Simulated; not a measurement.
SiO2 in space group P3_221 (No. 154; Si on 3a, O on 6c) under volume change, plane-wave PAW PBEsol, shape and atoms relaxed at each volume.

```tsv
V (Å³/atom)	E − E(relaxed) (meV/atom)	P (GPa)	gap on the k-mesh (eV)
11.666	12.8	3.93	5.98
12.051	5.3	2.36	5.89
12.436	1.3	1.07	5.81
12.820	0.0	0.01	5.73
13.205	1.0	-0.84	5.66
13.589	3.9	-1.60	5.59
13.974	8.2	-2.07	5.49
```

Problem. What does a third-order Birch–Murnaghan fit give for V₀, B₀ and B′?

Solution. V₀ = 12.82 Å³/atom, B₀ = 31.6 GPa, B′ = 5.9.

Problem. Estimate the gap's pressure coefficient from B₀ and a straight-line fit of the gap against ln V over all seven volumes.

Solution. dE_g/d ln V ≈ -2.7 eV, so dE_g/dP = −(dE_g/d ln V)/B₀ ≈ 84 meV/GPa (for the gap sampled on this mesh).

Symmetry was held in the PBEsol relaxation.

Potentials: the earlier of the program's two PAW sets. The files were generated under PBE; for other functionals the program regenerates the frozen cores, and for LDA and PBEsol the local potential too.
